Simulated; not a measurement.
**Phonons of ThPb**

Computed with an electronic-structure code (plane waves, PAW, 420 eV cutoff): PBEsol, scalar-relativistic, no spin polarisation, Gaussian smearing of 0.15 eV. The datasets are the program's generated set soft_2.

```cif
data_structure
_symmetry_space_group_name_H-M 'P 1'
_symmetry_Int_Tables_number 1
_cell_length_a 6.3476
_cell_length_b 6.3476
_cell_length_c 6.3476
_cell_angle_alpha 137.007
_cell_angle_beta 137.007
_cell_angle_gamma 62.427
_cell_volume 117.49
loop_
_atom_site_label
_atom_site_type_symbol
_atom_site_fract_x
_atom_site_fract_y
_atom_site_fract_z
_atom_site_occupancy
Th1 Th 0.00000 0.00000 0.00000 1
Th2 Th 0.75000 0.25000 0.50000 1
Pb1 Pb 0.50000 0.50000 0.00000 1
Pb2 Pb 0.25000 0.75000 0.50000 1
```

The chain of runs began from a cell as deposited in COD, expanded in volume. The relaxation kept the space group but changed the cell's proportions, one axis by 4 % at equal volume, so the results may not describe the measured structure.

Force constants come from finite displacements in a 2×2×2 supercell (the unit cell's 10×10×10 k-mesh, folded to it); the long-range dipole term is not included. Points in reciprocal vectors of this cell: Γ = (0.000, 0.000, 0.000), X = (0.000, 0.000, 0.500), P = (0.250, 0.250, 0.250), N = (0.000, 0.500, 0.000), M = (0.500, 0.500, -0.500), S = (0.296, 0.704, -0.296), S0 = (-0.296, 0.296, 0.296), R = (-0.092, 0.092, 0.500), G = (0.500, 0.500, -0.092).

**Question.** Is the structure dynamically stable along this path, and where does the spectrum end?

**Answer.** Yes: no branch is imaginary beyond numerical noise. The highest frequency is 118 cm⁻¹, at X. Points that don't fit the supercell are interpolated.

Frequencies at the named points (cm⁻¹, imaginary ones negative):
```tsv
point	ω (cm⁻¹)
Γ	0 0 0 22 22 58 75 104 112 112 114 114
X	19 19 34 34 58 58 78 78 117 117 118 118
P	27 27 28 28 60 60 76 76 118 118 118 118
N	46 51 70 71 73 75 82 87 90 91 93 93
M	25 25 36 36 56 56 77 77 109 109 115 115
S	47 58 59 63 71 76 80 83 90 94 97 98
S0	47 58 59 63 71 76 80 83 90 94 97 98
R	19 19 45 45 59 59 77 77 113 113 118 118
G	19 19 45 45 59 59 77 77 113 113 118 118
```

**Question.** What does the harmonic approximation give for the vibrational free energy, entropy and heat capacity?

**Answer.** Zero-point energy 13.7 meV/atom.
```
T (K)  F_vib (meV/atom)  S (J/K per mole of atoms)  C_V (J/K per mole of atoms)
  100               0.5                       27.0                         22.5
  200             -36.8                       43.3                         24.3
  300             -87.2                       53.3                         24.7
  400            -146.3                       60.4                         24.8
  500            -211.8                       65.9                         24.8
  600            -282.6                       70.5                         24.9
  700            -357.7                       74.3                         24.9
  800            -436.4                       77.6                         24.9
  900            -518.4                       80.6                         24.9
 1000            -603.3                       83.2                         24.9
```

The highest mode, 118 cm⁻¹, is worth 170 K. At 300 K the heat capacity has reached 99 % of the classical limit 3R = 24.9 J/K per mole of atoms, since all modes lie under k_BT.

The crystal is a metal or nearly so; low and unstable modes depend on mesh and smearing.

It ran for 39 min on 4 threads of Arm Neoverse V1, on a shared host, peak memory 7.7 GiB.

These numbers lack spin–orbit coupling.
